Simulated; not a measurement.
ZnTe (zinc blende, space group No. 216) under volume change, PBEsol (plane waves, PAW), scaled uniformly.

| V (Å³/atom) | E − E(relaxed) (meV/atom) | P (GPa) | gap on the k-mesh (eV) |
|---|---|---|---|
| 25.388 | 42.5 | 5.92 | 1.71 |
| 26.225 | 17.8 | 3.60 | 1.54 |
| 27.062 | 4.2 | 1.65 | 1.38 |
| 27.899 | 0.0 | 0.00 | 1.24 |
| 28.735 | 3.7 | -1.39 | 1.10 |
| 29.572 | 14.1 | -2.56 | 0.97 |
| 30.409 | 30.1 | -3.55 | 0.85 |

Question: What does a third-order Birch–Murnaghan fit give for V₀, B₀ and B′?

Answer: V₀ = 27.90 Å³/atom, B₀ = 50.3 GPa, B′ = 4.7.

Question: How does the gap respond to pressure near equilibrium?

Answer: dE_g/d ln V ≈ -4.7 eV, so dE_g/dP = −(dE_g/d ln V)/B₀ ≈ 94 meV/GPa (for the gap sampled on this mesh).

Space group F-43m (zinc blende). Symmetry was held in the PBEsol relaxation. Spin–orbit coupling is left out wherever it is not named.

Potentials: the later of the program's two PAW sets.
